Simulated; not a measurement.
Values for one crystal, relaxed and computed with PBEsol (plane waves, PAW); other levels are named.

```yaml
volume_per_atom: 19.90 Å³
electronic_character: metallic (no gap)
zone_centre_stability: no imaginary mode at Γ
Formation energy from the elements (no fitted shifts): 0.16 eV/atom
Pressure derivative B′: 3.8
Gap with spin–orbit coupling: none (metallic)
Bulk modulus (Birch–Murnaghan fit): 127 GPa
```

Question: Which compound is it?
A. ZrAg, rock salt
B. ZrRh3, I4/mmm (Rh on 2b, Rh on 4d, Zr on 2a)
C. TaAl, L1₀ or tetragonal B2
D. ZrTa, Pmma (Ta on 2e, Zr on 2f)

Answer: D, ZrTa, Pmma (Ta on 2e, Zr on 2f)

The start of the workflow was typed in or built on a structure type; neither database checked (COD, Materials Project) lists it. Whether it is the stable phase at ambient conditions was not checked. The cell was relaxed with PBEsol under the symmetry of its start. No spin polarisation was allowed. Its formation energy is positive at this level, so the cell may be metastable or incomplete. The references are the lowest solids computed at this level, not always the standard phases. Spin–orbit coupling is left out wherever it is not named.

Potentials: the earlier of the program's two PAW sets. The files were generated under PBE; for other functionals the program regenerates the frozen cores, and for LDA and PBEsol the local potential too.
